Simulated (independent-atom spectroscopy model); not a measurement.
Model calculation of the refractive index n = 1 − δ + i β from Henke atomic scattering factors, independent atoms; the tables cover 30 eV to 30 keV.

The intended calculation: Rb₃LiErV₂O₈, density 4.228 g/cm³, photon energy 4510.8 eV.

Question: This was typed. What does the program do?

```yaml
formula: Rb8Li2ErVO3
density: 4.228   # g/cm3
photon_energy: 4510.8   # eV
```

Answer: It runs and returns δ = 3.699e-05, β = 4.133e-06. The atom counts were typed in reverse order, Rb₈Li₂ErVO₃ for Rb₃LiErV₂O₈. The sound input gives δ = 3.740e-05 and β = 3.324e-06.
